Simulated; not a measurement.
# Na-23 NMR of the central transition in Na8CeSi6O18

Cell: a measured structure from the Crystallography Open Database (COD) whose atoms were relaxed with PBE, the cell held.

Space group R-3m:H (No. 166); a = 10.4420, c = 13.2160 Å, γ = 120.00°.

| site | Wyckoff | site symmetry | x | y | z |
| --- | --- | --- | --- | --- | --- |
| Na1 | 9e | .2/m | 0.1667 | 0.8333 | 0.3333 |
| Na4 | 9d | .2/m | 0.3333 | 0.1667 | 0.1667 |
| Na7 | 6c | 3m | 0.0000 | 0.0000 | 0.2496 |
| Ce | 3b | -3m | 0.0000 | 0.0000 | 0.5000 |
| Si | 18h | .m | 0.8167 | 0.6335 | 0.4009 |
| O16 | 18h | .m | 0.9064 | 0.8129 | 0.3916 |
| O22 | 18h | .m | 0.7805 | 0.5610 | 0.5103 |
| O28 | 18f | .2 | 0.9192 | 0.5859 | 0.3333 |

One atom of each set is listed; the run and its k-mesh use a cell of 33 atoms with edges of 7.47, 7.47, 7.47 Å.

Method: Kohn–Sham DFT, PBE, plane waves and PAW, scalar-relativistic, 420 eV cutoff, Γ-centred 3×3×3 k-points, fixed occupations.

Na-23 has I = 3/2 and Q = 104.0 mb (Pyykkö 2018); at 21.1 T its Larmor frequency is ν₀ = 237.8 MHz. Only the quadrupole interaction is simulated: positions count from each site's isotropic chemical shift, and J coupling is left out, as are shift anisotropy and dipolar coupling, which fast spinning averages.

Question: What does the Na-23 spectrum (fast magic-angle spinning) show for each site?

Answer: 

```tsv
site	first shell	C_Q (MHz)	η	P_Q (MHz)	δ_QIS (ppm)	breadth (kHz)
Na1	8 O at 2.28–2.73 Å	-5.23	0.25	5.29	-12.4	6.71
Na4	8 O at 2.67 Å	1.48	0.03	1.48	-0.968	0.498
Na7	6 O at 2.27–2.53 Å	1.08	0.00	1.08	-0.518	0.264
```

δ_QIS = −(ν_Q²/30ν₀²)[I(I+1) − 3/4](1 + η²/3) × 10⁶ ppm with ν_Q = 3|C_Q|/[2I(2I−1)]; it falls as 1/B₀² in ppm, and the breadth as 1/B₀ in kHz.

An axis of threefold or higher order runs through Na7, so V_zz lies along it and η is zero.

Timing: the run behind this (33 atoms in its input) needed 6.6 min on 4 threads of Arm Neoverse V1. Launch command: `dft run input.yaml --threads 4 --pin off --max-ram 8192MiB --backend cpu --events-out ev --progress --plain --runs-dir out`. The host was shared, so the time is rough. The program was a development build.
